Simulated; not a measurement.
AlN:
```yaml
crystal:
  lattice:
    - [0.00000, 2.02226, 2.02226]
    - [2.02226, 0.00000, 2.02226]
    - [2.02226, 2.02226, 0.00000]
  atoms:
    - { symbol: Al, position: [0.00000, 0.00000, 0.00000] }
    - { symbol: N, position: [0.50000, 0.50000, 0.50000] }
```

x, y and z are the axes in which the lattice vectors are written.

Problem. Give the high-frequency dielectric tensor and the Born effective charge tensors of the independent atoms from DFPT, PBEsol (plane waves, PAW).

Solution. 
ε∞:
```
5.17  0.00  0.00
0.00  5.17  0.00
0.00  0.00  5.17
```
Z* of atom 1 (Al), rows: field, columns: displacement, in e:
```
2.97  0.00  0.00
0.00  2.97  0.00
0.00  0.00  2.97
```
Z* of atom 2 (N), rows: field, columns: displacement, in e:
```
-2.97   0.00   0.00
 0.00  -2.97   0.00
 0.00   0.00  -2.97
```

Space group Fm-3m (rock salt). This is a known high-pressure phase of the composition, computed here at zero pressure and temperature. Symmetry was held in the PBEsol relaxation; whether a distortion lowers the energy is not shown. The volume moved by -16 % from the start of the relaxation.

Potentials: the earlier of the program's two PAW sets. The files were generated under PBE; for other functionals the program regenerates the frozen cores, and for LDA and PBEsol the local potential too.
